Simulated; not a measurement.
GdSF in space group P4/nmm (No. 129; S on 2c, F on 2a, Gd on 2c), DFT-r²SCAN with PAW potentials. The conduction-band minimum lies at Γ, with 1 equivalent valley. Second derivatives d²E/dk² of the lowest band at one valley (eV·Å²), along Cartesian directions:

```csv
direction,d²E/dk²
[100],25.69
[010],25.69
[001],8.159
[110],25.69
[101],16.93
[011],16.93
```

Problem. Find the principal effective masses, the density-of-states mass and the conductivity mass.

Solution. Off-diagonal terms follow from H_xy = H[110] − (H_xx + H_yy)/2, and m*/mₑ = 7.620 eV·Å² over each eigenvalue: 0.30, 0.30, 0.93. One valley's DOS mass (m₁m₂m₃)^(1/3) = 0.43, conductivity mass 3/(Σ 1/mᵢ) = 0.38 mₑ.

Problem. What effective density of states Nc follows at 300 K for parabolic valleys, with the bands of the ferromagnetic state held fixed (the moments of a real sample may well be disordered at that temperature)?

Solution. Nc = 2.509e19 × 1 × (0.43)^(3/2) / 2 (one spin channel) ≈ 3.5e18 cm⁻³.

The workflow started from an entry of the Crystallography Open Database (COD). Its standing as an ambient phase is unchecked. The cell was relaxed with r²SCAN under the symmetry of its start; its stability against distortions is not shown here. Spin order of the final state: ferromagnetic, chosen from 2 collinear starts compared on coarse meshes (ties went to the first, and starts can fall back to one state), not a proven ground state. The 4f shell is in the valence, and the state reached may lie above the lowest one. Other orbital occupations within this spin state were not tried. No Hubbard U is applied. Scalar-relativistic: spin–orbit coupling is off unless named, which matters more the heavier the elements.

Potentials: the later of the program's two PAW sets.

Edges and masses are those of Kohn–Sham bands, whose gap is no quasiparticle gap.
